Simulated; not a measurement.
NbN4Si2:
```xyz
7
Lattice="2.9660 0.0000 0.0000 -1.4830 2.5686 0.0000 0.0000 0.0000 40.0000" Properties=species:S:1:pos:R:3 pbc="T T F"
N      0.0000     1.7124    16.4967
Si     1.4830     0.8562    16.9900
N      1.4830     0.8562    18.7400
Nb     0.0000     0.0000    20.0000
N      1.4830     0.8562    21.2600
Si     1.4830     0.8562    23.0100
N      0.0000     1.7124    23.5033
```
The run is spin-polarised; directions of the spins, atom by atom: 0 0 0 ↓ 0 0 0.
Free-standing layer in the xy plane with vacuum along z and no interaction between images.

Relaxed with PBE. Special points in fractions of this cell's reciprocal vectors: Γ (0.000, 0.000, 0.000); M (0.500, 0.000, 0.000); K (0.333, 0.333, 0.000).

Task: List the band energies nearest the Fermi level at these points for plane-wave PAW PBE.

Result: In eV from the Fermi level; about four levels below and three above (degenerate sets whole), none deeper than 8.9 eV; points with the same levels are listed once.

```
k                            below           above
---  -----------------------------  --------------
Γ ↑  -3.09 -3.09 -1.92 -1.92 -1.87  1.13 3.69 3.69
M ↑        -3.34 -2.16 -1.47 -1.42  0.05 2.74 3.26
K ↑        -3.92 -2.35 -2.07 -1.58  0.81 3.14 5.33
Γ ↓  -3.19 -3.19 -1.96 -1.96 -1.90  0.80 3.52 3.52
M ↓        -2.22 -1.49 -1.44 -0.29  2.70 3.22 4.57
K ↓        -4.00 -2.39 -2.09 -1.66  0.48 2.78 5.16
```

Space group P-6m2 (MA2Z4 (prismatic core, outer Z over the empty site)-type). The layer was typed in or built on a layer type; whether it exists free-standing was not checked. The PBE relaxation kept the symmetry of its start; whether a distortion lowers the energy is not shown. Magnetic state: ferromagnetic, the only order run, not a proven ground state. The cell computed holds one magnetic atom, so no antiferromagnetic order was within reach. No Hubbard U is applied. Spin–orbit coupling is left out wherever it is not named.

Potentials: the later of the program's two PAW sets.
